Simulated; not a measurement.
Consider the following.

YGe:
```xyz
4
Lattice="2.1488 -5.3792 0.0000 2.1488 5.3792 0.0000 0.0000 0.0000 3.9633" Properties=species:S:1:pos:R:3 pbc="T T T"
Ge     2.1488    -0.9149     2.9725
Ge     2.1488     0.9149     0.9908
Y      2.1488    -3.8905     2.9725
Y      2.1488     3.8905     0.9908
```

This is the PBE-relaxed structure.

### Question
All from DFT-PBE with PAW potentials, unless another level is named. Predict the electronic character.

### Answer
metallic (no gap).

### Question
Next, the density of states at the Fermi level?

### Answer
0.50 states/eV per atom (mean over ±0.08 eV).

### Question
What about the formation energy from the elements (no fitted shifts)?

### Answer
-0.91 eV/atom.

Space group Cmcm. A made-up cell: these elements were put on the sites of a structure type; the Crystallography Open Database copy checked does not list it. Whether it is the stable phase at ambient conditions was not checked. The cell was relaxed with PBE under the symmetry of its start; its stability against distortions is not shown here. The run is not spin-polarised. The volume moved by -16 % from the start of the relaxation. The references are the lowest solids computed at this level, not always the standard phases. Scalar-relativistic: spin–orbit coupling is off unless named, which matters more the heavier the elements.

Potentials: the later of the program's two PAW sets.
